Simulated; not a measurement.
InHO₂:
```cif
data_H2In2O4
_chemical_formula_sum 'In2 H2 O4'
_space_group_name_H-M_alt 'Pnnm'
_space_group_IT_number 58
_space_group_name_Hall '-P 2 2n'
_cell_length_a 4.52066
_cell_length_b 5.28231
_cell_length_c 3.28791
_cell_angle_alpha 90.000
_cell_angle_beta 90.000
_cell_angle_gamma 90.000
loop_
_atom_site_label
_atom_site_type_symbol
_atom_site_symmetry_multiplicity
_atom_site_Wyckoff_symbol
_atom_site_fract_x
_atom_site_fract_y
_atom_site_fract_z
_atom_site_occupancy
In1 In 2 a 0.00000 0.00000 0.00000 1
H1 H 2 c 0.00000 0.50000 0.00000 1
O1 O 4 g 0.22104 0.36895 0.00000 1
```

Relaxed with PBEsol.

### Question
Give the optical modes at the zone centre with their infrared activity from DFPT, PBEsol (plane waves, PAW).

### Answer
Transverse frequencies, without the LO–TO term; a row sums one degenerate level.

| ω (cm⁻¹) | degeneracy | IR ((D/Å)²/amu) | activity | symmetry |
|---|---|---|---|---|
| 321i | 1 | 50.04 | IR | B2u |
| 318i | 1 | 131.05 | IR | B3u |
| 101 | 1 | 0.00 | IR-inactive | Au |
| 222 | 1 | 23.66 | IR | B3u |
| 223 | 1 | 17.48 | IR | B2u |
| 329 | 1 | 0.00 | IR-inactive | B2g |
| 333 | 1 | 0.00 | IR-inactive | B3g |
| 334 | 1 | 21.81 | IR | B1u |
| 394 | 1 | 0.00 | IR-inactive | Au |
| 407 | 1 | 3.08 | IR | B2u |
| 409 | 1 | 0.00 | IR-inactive | Ag |
| 429 | 1 | 27.87 | IR | B3u |
| 552 | 1 | 0.00 | IR-inactive | B1g |
| 563 | 1 | 55.89 | IR | B2u |
| 634 | 1 | 101.30 | IR | B3u |
| 644 | 1 | 0.00 | IR-inactive | Ag |
| 690 | 1 | 0.00 | IR-inactive | B1g |
| 1291 | 1 | 0.00 | IR-inactive | Au |
| 1313 | 1 | 2.97 | IR | B1u |
| 1431 | 1 | 1.64 | IR | B2u |
| 1432 | 1 | 2.73 | IR | B3u |

### Question
How high does the top mode go among those that the LO–TO term moves?

### Answer
1473 cm⁻¹ for q along x, 1437 cm⁻¹ for q along y, 1321 cm⁻¹ for q along z.

The first step of the workflow began from a Materials Project structure, measured or hypothetical; the Crystallography Open Database copy checked does not list it. COD files the formula under space group No. 31, so this cell is another polymorph or a model. Whether it is the stable phase at ambient conditions was not checked. Symmetry was held in the PBEsol relaxation. At this level the phase is dynamically unstable (imaginary phonons).

Potentials: the later of the program's two PAW sets.
